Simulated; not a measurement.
YN:
```
YN
1.0
    0.00000     2.45300     2.45300
    2.45300     0.00000     2.45300
    2.45300     2.45300     0.00000
N Y
1 1
Direct
  0.00000   0.00000   0.00000
  0.50000   0.50000   0.50000
```

Relaxed with PBE. Special points in fractions of this cell's reciprocal vectors: Γ (0.000, 0.000, 0.000); X (0.500, 0.000, 0.500); U (0.625, 0.250, 0.625); K (0.375, 0.375, 0.750); L (0.500, 0.500, 0.500); W (0.500, 0.250, 0.750).

### Question
List the band energies nearest the valence-band maximum at these points for DFT-PBE with PAW potentials.

### Answer
In eV from the valence-band maximum; about four levels below and three above (degenerate sets whole), none deeper than 8.9 eV; points with the same levels are listed once.

| k | below | above |
|---|---|---|
| Γ | 0.00 0.00 0.00 | 3.13 3.13 3.13 |
| X | -1.52 -0.40 -0.40 | 0.21 6.79 7.12 |
| U | -2.18 -1.60 -1.30 | 2.45 6.21 6.98 |
| L | -4.03 -2.22 -2.22 | 5.64 6.31 6.31 |
| W | -2.13 -1.55 -1.55 | 3.98 3.98 7.21 |

Space group Fm-3m (rock salt). The PBE relaxation kept the symmetry of its start. The run is not spin-polarised. Spin–orbit coupling is left out wherever it is not named.

Potentials: the later of the program's two PAW sets.
